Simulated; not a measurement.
Consider the following.

MnGe:
```
CELL_PARAMETERS angstrom
      2.86092     0.00000     0.00000
      0.00000     3.68728     0.00000
      0.00000     0.00000     5.31722
ATOMIC_POSITIONS crystal
  Mn 0.00000 0.00000 0.99442
  Ge 0.50000 0.50000 0.17225
  Mn 0.50000 0.00000 0.49442
  Ge 0.00000 0.50000 0.67225
```
The run is spin-polarised.

This is the PBE-relaxed structure.

Task: All from plane-wave PAW PBE, unless another level is named. Estimate the magnetic order.

Result: antiferromagnetic.

Space group Amm2. The cell is a constructed one: a structure type filled with these elements; neither database checked (COD, Materials Project) lists it. Whether it is the stable phase at ambient conditions was not checked. The PBE relaxation kept the symmetry of its start, as lowered by the spin order; its stability against distortions is not shown here. Magnetic state: antiferromagnetic, chosen from 4 collinear starts compared on coarse meshes (ties went to the first, and starts can fall back to one state), not a proven ground state.

Potentials: the later of the program's two PAW sets.
